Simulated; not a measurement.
Consider the following.

WS$_{2}$:
```cif
data_S2W
_chemical_formula_sum 'W1 S2'
_space_group_name_H-M_alt 'P 1'
_space_group_IT_number 1
_cell_length_a 7.71381
_cell_length_b 7.71381
_cell_length_c 7.71381
_cell_angle_alpha 23.849
_cell_angle_beta 23.849
_cell_angle_gamma 23.849
loop_
_space_group_symop_operation_xyz
  'x, y, z'
loop_
_atom_site_label
_atom_site_type_symbol
_atom_site_fract_x
_atom_site_fract_y
_atom_site_fract_z
_atom_site_occupancy
W1 W 0.99999 0.99999 0.99999 1
S1 S 0.73656 0.73656 0.73656 1
S2 S 0.59675 0.59675 0.59675 1
```

This is the PBE-relaxed structure.

All from PBE (plane waves, PAW), unless another level is named. Predict the formation energy from the elements (no fitted shifts).

-0.83 eV/atom.

Give the smallest direct gap on the standard path.

1.81 eV.

Next, the band gap?

1.64 eV (indirect).

Next, the HSE06 gap on the PBE cell?

2.14 eV.

Give the hole effective mass.

0.88, 1.5, 1.5 mₑ (principal values).

Give the weight of the conduction-edge state by species (Voronoi cells).

W 83 %, S 17 %.

Space group R3m. A made-up cell: these elements were put on the sites of a structure type; the Crystallography Open Database files this formula in space group No. 160, but the cells were not matched. It is not the phase usual at ambient conditions (space group No. 194). The PBE relaxation kept the symmetry of its start; whether a distortion lowers the energy is not shown. The run is not spin-polarised. The volume moved by 21 % from the start of the relaxation. A crystal of weakly bound layers computed without a dispersion correction: the cell and the soft elastic constants depend strongly on that. The references are the lowest solids computed at this level, not always the standard phases. Spin–orbit coupling is left out wherever it is not named.

Potentials: the later of the program's two PAW sets.
